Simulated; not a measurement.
Input file for the program:

Input:
```yaml
crystal:
  lattice:
    - [0.0, 2.8487363463, 2.8487363463]
    - [2.8487363463, 0.0, 2.8487363463]
    - [2.8487363463, 2.8487363463, 0.0]
  atoms:
    - { symbol: S, position: [0.75, 0.75, 0.75] }
    - { symbol: Mg, position: [0.0, 0.0, 0.0] }
kpoints:
  mp_grid: { grid: [8, 8, 8] }
hamiltonian:
  xc: pbe
  pseudopotentials: { kind: paw }
scf:
  occupations: { method: fixed }
phonons:
  method: dfpt
  response_accuracy: low
  eigenvectors: true
  rigid_motions: translations
  dielectric: true
  raman: true
```

Output (shortened):

```
Pseudopotential: S, paw, valence charge 6
Pseudopotential: Mg, paw, valence charge 10
Functional definition: PBE
Crystal: 2 atoms, lattice volume = 46.237 Å³
Basis set: ecut = 420 eV, 893 PW (Γ), exchange–correlation on 54×54×54 points (8 copies of the dense FFT grid, shifted against one another)
Bands: 12, of which v1, the nominal top of the filled ones, is band 8 counted from 1 (7 counted from 0)
Symmetry: 24 space group operations
k-points: 95 of 512 (irreducible under 4 space group operations, time reversal used)
SCF iter   1: F=—  HF=-2828.721273 eV  |F-HF|=—  |Δ(HF+E_count)|=         —  Δρ=4.68e-4  dr2=7.65e-5  ethr=1.77e-3  ⟨swp⟩=5.4  Hψ=6255  notcnv=0  defer=184
preconditioner: auto → none
SCF iter   2: F=—  HF=-2828.720774 eV  |F-HF|=—  |Δ(HF+E_count)|=   4.99e-4  Δρ=2.86e-4  dr2=4.69e-5  ethr=4.78e-7  ⟨swp⟩=2.9  Hψ=3014  notcnv=0  defer=184
SCF iter   3: F=—  HF=-2828.720772 eV  |F-HF|=—  |Δ(HF+E_count)|=   2.32e-6  Δρ=1.28e-4  dr2=4.81e-6  ethr=2.93e-7  ⟨swp⟩=2.0  Hψ=1553  notcnv=0  defer=184
SCF iter   4: F=—  HF=-2828.720787 eV  |F-HF|=—  |Δ(HF+E_count)|=   1.52e-5  Δρ=3.67e-5  dr2=4.46e-7  ethr=3.00e-8  ⟨swp⟩=2.3  Hψ=1727  notcnv=0  defer=94
SCF iter   5: F=—  HF=-2828.720788 eV  |F-HF|=—  |Δ(HF+E_count)|=   1.19e-6  Δρ=1.30e-5  dr2=9.75e-8  ethr=2.79e-9  ⟨swp⟩=2.9  Hψ=1819  notcnv=0  defer=3
SCF iter   6: F=—  HF=-2828.720788 eV  |F-HF|=—  |Δ(HF+E_count)|=   2.74e-8  Δρ=4.12e-6  dr2=8.64e-9  ethr=6.09e-10  ⟨swp⟩=2.2  Hψ=1438  notcnv=0  defer=3
SCF iter   7: F=—  HF=-2828.720788 eV  |F-HF|=—  |Δ(HF+E_count)|=   2.75e-9  Δρ=1.13e-6  dr2=7.20e-10  ethr=5.40e-11  ⟨swp⟩=2.4  Hψ=1622  notcnv=0  defer=3
SCF iter   8: F=-2828.720788 eV  HF=-2828.720788 eV  |F-HF|=3.41e-11  |Δ(HF+E_count)|=  2.07e-10  Δρ=3.12e-7  dr2=5.57e-11  ethr=1.00e-12  ⟨swp⟩=6.2  Hψ=7034  notcnv=0
SCF 1 converged in 8 iterations: F = -2828.720788 eV  dr2 = 5.57e-11
DFPT response loops at Γ: preconditioner auto → none (the input reference at scf.mixing.eps_inf says where Resta's filter doesn't serve); β = 0.50 …
── the response to a field inside a basis, on 8×8×8 k-points: an SCF that follows is theirs, and a resumed run solves both again ──
Crystal: 2 atoms, lattice volume = 46.237 Å³
Bands: 9, of which v1, the nominal top of the filled ones, is band 8 counted from 1 (7 counted from 0)
k-points: 60
SCF iter   1: F=—  HF=-2828.719618 eV  |F-HF|=—  |Δ(HF+E_count)|=         —  Δρ=6.26e-5  dr2=2.52e-7  ethr=1.00e-1
preconditioner: auto → none
SCF iter   2: F=—  HF=-2828.719620 eV  |F-HF|=—  |Δ(HF+E_count)|=   1.21e-6  Δρ=3.15e-5  dr2=6.49e-8  ethr=1.58e-9
SCF iter   3: F=—  HF=-2828.719620 eV  |F-HF|=—  |Δ(HF+E_count)|=   4.42e-7  Δρ=2.14e-6  dr2=9.43e-10  ethr=4.06e-10
SCF iter   4: F=-2828.719620 eV  HF=-2828.719620 eV  |F-HF|=3.64e-12  |Δ(HF+E_count)|=   1.95e-9  Δρ=3.91e-7  dr2=8.96e-11  ethr=5.89e-12
SCF 1 converged in 4 iterations: F = -2828.719620 eV  dr2 = 8.96e-11
DFPT response loops at Γ: mixed as the last ones told, above
DFPT response loops at Γ: mixed as the last ones told, above
SCF converged after 8 iterations
Free energy (F): -2828.720788 eV
Harris-Foulkes:  -2828.720788 eV  (|F-HF|=3.41e-11)
Internal energy: -2828.720788 eV  (E = F + TS)
E sigma→0 (E₀):  -2828.720788 eV
Fermi energy:    2.976929 eV
--- Per-component energies (eV) ---
  E_band       = -372.580336
  E_kinetic    = 183.696786
  E_local      = -1892.441792  (includes V_loc(G=0)·N_el)
  E_nonlocal   = 123.562055
  E_hartree    = 685.746073
  E_xc         = -126.913060
  E_vxc        = -125.854964  (∫ρ·V_xc dr)
  E_paw        = -892.802289  (= ΣΔE_a)
  E_vpaw       = -33.034578  (= ΣTr[D̂ρ^β])
  E_aug_tail   = -0.000001  (compensation charges beyond the density's cutoff)
  E_ewald      = -909.568560
  E_smearing   =  0.000000  (= −TS)
  E_closure    = 0.000000  (closes the sum)
  Σ components = -2828.720788   (vs F -2828.720788, Δ=0.00e0)
  [band-id]    e_kinetic+e_local+e_nonlocal+2·e_hartree+e_vxc+e_vpaw+e_augmentation_tail = -372.580347   (vs E_band -372.580336, Δ=-1.18e-5)
--- Band table (eV; the first three rows and the last of 95) ---
  k-point 0: bands = ["-70.8515", "-37.6057", "-37.6057", "-37.6057", "-8.2285", "2.9769", "2.9769", "2.9769", "6.3500", "10.8634", "10.8634", "10.8634"]
  k-point 1: bands = ["-70.8515", "-37.6061", "-37.6058", "-37.6058", "-8.1437", "2.3089", "2.9251", "2.9251", "7.0044", "10.6701", "11.0367", "11.0367"]
  k-point 2: bands = ["-70.8515", "-37.6069", "-37.6059", "-37.6059", "-7.9250", "1.1634", "2.8080", "2.8080", "7.8638", "10.6835", "11.0797", "11.0797"]
  k-point 94: bands = ["-70.8514", "-37.6076", "-37.6071", "-37.6066", "-7.3513", "0.7220", "1.1998", "1.6931", "8.4964", "10.7693", "11.1285", "11.4370"]
--- Phonons (Γ-DFPT): 2 representative perturbations + reference, on 95 of 512 k-points (Σ response iterations 5) ---
  ASR residual: 2.182e-4 → 0.000e0 eV/Å²; symmetrization residual: 4.042e-5 eV/Å²
  ASR residual per site (eV/Å²): 2.18e-4 1.41e-4
  Γ frequencies (cm⁻¹): 0.00 0.00 0.00 322.56 322.56 322.56
  ε∞ (high-frequency dielectric tensor):
        4.040651     0.000000     0.000000
        0.000000     4.040651     0.000000
        0.000000     0.000000     4.040651
  ε⁰ (static dielectric tensor: ions relaxed, cell fixed):
        6.721717     0.000000     0.000000
        0.000000     6.721717     0.000000
        0.000000     0.000000     6.721717
  ε⁰ − ε∞ (ionic part):
        2.681066     0.000000     0.000000
        0.000000     2.681066     0.000000
        0.000000     0.000000     2.681066
  softest optical mode at Γ: 322.56 cm⁻¹; the repairs (sum rule, projections) moved no ω² at Γ by more than (2.14 cm⁻¹)²
  Born effective charges Z* (e; rows j = field, columns β = displacement):
    site 0:
        -1.90359    0.00000    0.00000
         0.00000   -1.90359    0.00000
         0.00000    0.00000   -1.90359
    site 1:
         1.90359    0.00000    0.00000
         0.00000    1.90359    0.00000
         0.00000    0.00000    1.90359
  Z* charge neutrality: 3.947e-4 e pre-enforcement
  solved inside a basis spanned on kpoints, on 8×8×8 k-points transformed towards the longest dipole: ε∞ is read to err by 9.3e-3, Z* by 1.1e-2 e (field_mesh …
  Raman tensors (in the event stream and the table raman_tensors.tsv) …
  optical modes at Γ without the LO–TO term, one row a degenerate level:
      ω (cm⁻¹)  modes    IR ((D/Å)²/amu)  static Raman (Å⁴/amu)  depolarisation
        322.56      3            18.1419                 6.7067           0.750
  optical modes at Γ + LO–TO along q̂ = [1.0000, 0.0000, 0.0000]:
      ω (cm⁻¹)  modes    IR ((D/Å)²/amu)  static Raman (Å⁴/amu)  depolarisation
        322.56      2            12.0946                 4.4712           0.750
        416.03      1             6.0473                 5.7369           0.750
  optical modes at Γ + LO–TO along q̂ = [0.0000, 1.0000, 0.0000]:
      ω (cm⁻¹)  modes    IR ((D/Å)²/amu)  static Raman (Å⁴/amu)  depolarisation
        322.56      2            12.0946                 4.4712           0.750
        416.03      1             6.0473                 5.7369           0.750
  optical modes at Γ + LO–TO along q̂ = [0.0000, 0.0000, 1.0000]:
      ω (cm⁻¹)  modes    IR ((D/Å)²/amu)  static Raman (Å⁴/amu)  depolarisation
        322.56      2            12.0946                 4.4712           0.750
        416.03      1             6.0473                 5.7369           0.750
```

Cost: around 100 core-seconds (rough) on shared cores.

Space group F-43m (zinc blende). The cell is a constructed one: a structure type filled with these elements; the Crystallography Open Database copy checked does not list it. COD files the formula under space group No. 225, so this cell is another polymorph or a model. Whether it is the stable phase at ambient conditions was not checked. The PBE relaxation kept the symmetry of its start; phonons on a q-mesh show no instability.

Potentials: the later of the program's two PAW sets.

The program is a plane-wave DFT code.
